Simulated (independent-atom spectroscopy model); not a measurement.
X-ray reflectivity of Rh / GaAs

Calculated: specular X-ray reflectivity by Parratt recursion with Névot-Croce roughness and Henke factors; no beam divergence or background; θ is the grazing angle of incidence, not 2θ. Photon energy 8047.8 eV; layers from the top.

```
layer  density (g/cm³)  thickness (nm)  roughness of its top (nm)
   Rh            10.67            47.5                       0.14
 GaAs             5.32       substrate                       0.92
```

```
θ (°)  log₁₀ R
 0.07    -0.01
 0.09    -0.01
 0.11    -0.02
 0.13    -0.02
 0.15    -0.03
 0.17    -0.03
 0.19    -0.03
 0.21    -0.04
 0.23    -0.04
 0.25    -0.05
 0.27    -0.05
 0.29    -0.06
 0.31    -0.07
 0.33    -0.08
 0.35    -0.09
 0.37    -0.10
 0.39    -0.13
 0.41    -0.16
 0.43    -0.24
 0.45    -0.41
 0.47    -0.62
 0.49    -0.79
 0.51    -0.93
 0.53    -1.12
 0.55    -1.10
 0.57    -1.34
 0.59    -1.42
 0.61    -1.35
 0.63    -1.58
 0.65    -1.72
 0.67    -1.59
 0.69    -1.69
 0.71    -1.97
 0.73    -1.89
 0.75    -1.81
 0.77    -2.00
 0.79    -2.21
 0.81    -2.07
 0.83    -2.03
 0.85    -2.24
```

The reflectivity stays below one half from 0.45° on. Away from its ends the grid shows 5 minima deeper than 0.02 in log₁₀ R, and log₁₀ R is -2.2 at 0.85°.
